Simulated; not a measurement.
Single point with PBEsol, no spin polarisation. Cutoff 420 eV, PAW datasets, 7×7×4 Γ-centred k mesh, fermi-dirac filling (width 0.1 eV).

Computed maps in the lattice plane spanned by a (left to right, 4.67 Å, 14 points from zero) and b (bottom to top, 4.67 Å, 14 points from zero), 90° apart, at height 0.500 along c. The fields are smooth PAW ones with compensation charges, not the true ones near nuclei.

Valence density. Digits on a logarithmic scale: 0 up to 0.03 e/Å³, each further digit a factor of 1.6, 9 from 1.3 e/Å³ up:
```
56799765444444
57999975433334
69999996432234
69999996432234
57999975433334
56799765444444
45566554556655
54444445679976
54333345799997
64322346999999
64322346999999
54333345799997
54444445679976
45566554556655
```

Q: The cell is LaBi$_{2}$Au. Which atoms lie within 0.2 Å of this plane, and where (fractions of a and b)?

A: Bi at (0.75, 0.25), Bi at (0.25, 0.75). The whole cell:
```yaml
crystal:
  lattice:
    - [4.67115, 0.00000, 0.00000]
    - [0.00000, 4.67115, 0.00000]
    - [0.00000, 0.00000, 9.97030]
  atoms:
    - { symbol: Bi, position: [0.25000, 0.25000, 0.81824] }
    - { symbol: Bi, position: [0.75000, 0.75000, 0.18176] }
    - { symbol: La, position: [0.75000, 0.75000, 0.76250] }
    - { symbol: La, position: [0.25000, 0.25000, 0.23750] }
    - { symbol: Bi, position: [0.75000, 0.25000, 0.50000] }
    - { symbol: Bi, position: [0.25000, 0.75000, 0.50000] }
    - { symbol: Au, position: [0.75000, 0.25000, 0.00000] }
    - { symbol: Au, position: [0.25000, 0.75000, 0.00000] }
```

Origin: a known structure type with other elements, at an estimated volume, so it need not be a known compound. Caveats: f levels without a U or exact exchange are poorly placed.

The run behind this (8 atoms in its input) took 49 s of wall time on one thread (processor not recorded). The program was a development build.
